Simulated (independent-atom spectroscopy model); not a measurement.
**X-ray reflectivity of La₂O₃ / GaN**

Simulated: specular X-ray reflectivity by Parratt recursion with Névot-Croce roughness and Henke factors; no beam divergence or background; θ is the grazing angle of incidence, not 2θ. Photon energy 17479.3 eV; layers from the top.

```
layer  density (g/cm³)  thickness (nm)  roughness of its top (nm)
La₂O₃             6.15             1.8                       0.21
  GaN             6.15       substrate                        0.6
```

(θ (°), log₁₀ R): (0.100, -0.03), (0.150, -0.11), (0.200, -1.26), (0.250, -1.84), (0.300, -2.25), (0.350, -2.58), (0.400, -2.86), (0.450, -3.10), (0.500, -3.31), (0.550, -3.50), (0.600, -3.66), (0.650, -3.81), (0.700, -3.95), (0.750, -4.08), (0.800, -4.19), (0.850, -4.31), (0.900, -4.42), (0.950, -4.53), (1.000, -4.63), (1.050, -4.74), (1.100, -4.84), (1.150, -4.94), (1.200, -5.04), (1.250, -5.13), (1.300, -5.23), (1.350, -5.32), (1.400, -5.41), (1.450, -5.50), (1.500, -5.58), (1.550, -5.67), (1.600, -5.75), (1.650, -5.84), (1.700, -5.92), (1.750, -6.00), (1.800, -6.08), (1.850, -6.16), (1.900, -6.24), (1.950, -6.32), (2.000, -6.40), (2.050, -6.48), (2.100, -6.56), (2.150, -6.64), (2.200, -6.72), (2.250, -6.80), (2.300, -6.88), (2.350, -6.96), (2.400, -7.04), (2.450, -7.12), (2.500, -7.20), (2.550, -7.28)

The reflectivity stays below one half from 0.2° on. Away from its ends the grid shows no minima deeper than 0.02 in log₁₀ R, and log₁₀ R is -7.3 at 2.55°.
